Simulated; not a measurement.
**Polymorphs of DyAlB2**

Level of theory: DFT PBE, scalar-relativistic, plane waves, PAW, and for the lanthanide a 4f-in-core norm-conserving potential. All cells share a 630 eV cutoff and Γ-centred k meshes spaced at most about 0.3 Å⁻¹ (about 0.25 or finer for metals, 2π included). No spin polarisation.

Formation energies are uncorrected and refer to the elements' standard structures at the same level.

These are static total energies at zero pressure. Larger cells and other orderings weren't all tried, so the list isn't exhaustive.

Invented guesses were relaxed alike, and ends that match in structure were merged. ΔE counts from the first row. Coordination counts B atoms around Al and Dy (those within 1.25 times the shortest such distance or 1.15 times the sum of covalent radii, 1.27 where that leaves under three; the shortest distance is added where it exceeds 1.18 times the sum of covalent radii). The ends were matched against large subsets of the Crystallography Open Database and the Materials Project, so a missing match doesn't prove that a structure is unreported.

| # | reached from | type and space group | atoms | Å³/atom | coordination | ΔE (meV/atom) | gap on mesh (eV) | in databases |
| --- | --- | --- | --- | --- | --- | --- | --- | --- |
| 1 | La2MgAl type (P4/mmm) | P4/mmm (No. 123) | 4 | 13.4 | Dy 8, Al 8 | 0 | 0.00 | no match |
| 2 | CaH2Pd type (P4/mmm) | P4/mmm (No. 123) | 4 | 15.6 | Dy 8, Al 4 | 109 | 0.00 | no match |
| 3 | TaPbSe2 type (P-6m2) | P-6m2 (No. 187) | 4 | 18.6 | Dy 2, Al 6 | 221 | 0.00 | no match |
| 4 | random cell | P6/mmm (No. 191) | 4 | 22.4 | Dy 6, Al 12 from 3.8 Å | 1211 | 0.00 | no match |

The lowest: Space group P4/mmm (No. 123), tetragonal, a = 3.082 Å, c = 5.632 Å. Dy is surrounded by 2 Al at 2.82 Å, 8 B at 2.93 Å and 4 Dy at 3.08 Å; Al has 8 B at 2.34 Å, 2 Dy at 2.82 Å and 4 Al at 3.08 Å; B has 1 B at 1.73 Å, 4 Al at 2.34 Å and 4 Dy at 2.93 Å. Its energy over the elements is +0.23 eV/atom. It can't be a ground state, since the elements alone are lower. An observed structure of this formula, if there is one, may be missing.

```
Dy Al B
1.0
     3.08236    0.00000    0.00000
     0.00000    3.08236    0.00000
     0.00000    0.00000    5.63192
Dy Al B
1 1 2
Direct
  0.00000 0.00000 0.50000
  0.00000 0.00000 0.00000
  0.50000 0.50000 0.15316
  0.50000 0.50000 0.84684
```

The second: Space group P4/mmm (No. 123), tetragonal, a = 4.124 Å, c = 3.666 Å. Dy has 8 B at 2.76 Å; around Al lie 4 B at 2.06 Å; B has 2 Al at 2.06 Å and 4 Dy at 2.76 Å. Counting B atoms around Al and Dy, the first has Dy 8, Al 8 and the second has Dy 8, Al 4. The first holds B–B pairs (shortest 1.73 Å); in the second the shortest B–B distance is 2.92 Å. Cells relaxed within their symmetry can be saddle points.

```cif
data_structure
_symmetry_space_group_name_H-M 'P4/mmm'
_symmetry_Int_Tables_number 123
_cell_length_a 4.1239
_cell_length_b 4.1239
_cell_length_c 3.6664
_cell_angle_alpha 90.000
_cell_angle_beta 90.000
_cell_angle_gamma 90.000
_cell_volume 62.35
loop_
_atom_site_label
_atom_site_type_symbol
_atom_site_symmetry_multiplicity
_atom_site_Wyckoff_symbol
_atom_site_fract_x
_atom_site_fract_y
_atom_site_fract_z
_atom_site_occupancy
Dy1 Dy 1 d 0.50000 0.50000 0.50000 1
Al1 Al 1 a 0.00000 0.00000 0.00000 1
B1 B 2 f 0.50000 0.00000 0.00000 1
```

Some structure types and database cells were kept out of the candidates from the start, so a known form may be missing.

The lanthanide is trivalent by construction, without f bands, f moments or other valences. The reference runs of the other elements, and any phases without the lanthanide, used 420 eV, which shifts energies against them by under 10 meV/atom. The lanthanide's reference is the lowest of its hcp, dhcp and fcc cells.
